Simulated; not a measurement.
CuI (zinc blende, F-43m) at seven volumes, PBE in a plane-wave PAW code, scaled uniformly. One row is withheld.

```
V (Å³/atom)  P (GPa)  gap on the k-mesh (eV)
-----------  -------  ----------------------
25.553          4.71                    1.37
26.395          2.84                    1.27
27.238             ?                       ?
28.080          0.00                    1.10
28.922         -1.07                    1.03
29.765         -1.95                    0.96
30.607         -2.68                    0.90
```

### Question
Fit the shown pressures and predict the withheld one.

### Answer
P = (3/2)B₀(x^(7/2) − x^(5/2))[1 + (3/4)(B′ − 4)(x − 1)] with x = (V₀/V)^(2/3). Least squares on the six rows gives V₀ = 28.079 Å³/atom, B₀ = 39.0 GPa, B′ = 5.25. At V = 27.238, x = 1.0205 and P = 1.28 GPa. The run itself gave 1.29 GPa.

### Question
Do the same for the gap.

### Answer
A parabola in y = ln(V/V₀) gives E_g = 1.10 + (-2.6)y + (3)y² eV; at y = -0.0304 that is 1.18 eV. The run gave 1.18 eV.

The cell was relaxed with PBE under the symmetry of its start; phonons on a q-mesh show no instability. The run is not spin-polarised. Spin–orbit coupling is left out wherever it is not named.

Potentials: the later of the program's two PAW sets.
